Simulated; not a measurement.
BeSnN2 in space group R-3m (No. 166; Sn on 3b, Be on 3a, N on 6c) at seven volumes, r²SCAN in a plane-wave PAW code, shape and atoms relaxed at each. One row is withheld.

| V (Å³/atom) | P (GPa) | gap on the k-mesh (eV) |
|---|---|---|
| 11.199 | 18.37 | 2.49 |
| 11.568 | 11.25 | 2.25 |
| 11.937 | 5.18 | 2.03 |
| 12.306 | 0.00 | 1.81 |
| 12.676 | ? | ? |
| 13.045 | -8.17 | 1.40 |
| 13.414 | -11.35 | 1.21 |

Q: Fit the shown pressures and predict the withheld one.

A: P = (3/2)B₀(x^(7/2) − x^(5/2))[1 + (3/4)(B′ − 4)(x − 1)] with x = (V₀/V)^(2/3). Least squares on the six rows gives V₀ = 12.307 Å³/atom, B₀ = 159 GPa, B′ = 4.33. At V = 12.676, x = 0.9805 and P = -4.41 GPa. The run itself gave -4.42 GPa.

Q: Do the same for the gap.

A: A parabola in y = ln(V/V₀) gives E_g = 1.81 + (-7.1)y + (1)y² eV; at y = 0.0295 that is 1.60 eV. The run gave 1.60 eV.

The start of the workflow was typed in or built on a structure type; neither database checked (COD, Materials Project) lists it. Its standing as an ambient phase is unchecked. The r²SCAN relaxation kept the symmetry of its start; its stability against distortions is not shown here. Spin–orbit coupling is left out wherever it is not named.

Potentials: the earlier of the program's two PAW sets. The files were generated under PBE; for other functionals the program regenerates the frozen cores, and for LDA and PBEsol the local potential too.
